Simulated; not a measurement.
### Question
ZnRh (CsCl type, Pm-3m) is relaxed with PBE in a plane-wave PAW code. What lattice parameters of the conventional cell result?

### Answer
a = 3.019 Å.

The workflow started from a Materials Project entry (that database holds measured and hypothetical structures alike); the Crystallography Open Database copy checked does not list it. With Zn and Rh taken as one species the cell has the higher symmetry Im-3m, so it may be an ordered model of a mixed-site phase. Whether it is the stable phase at ambient conditions was not checked. The cell was relaxed with PBE under the symmetry of its start; whether a distortion lowers the energy is not shown. The run is not spin-polarised.

Potentials: the later of the program's two PAW sets.
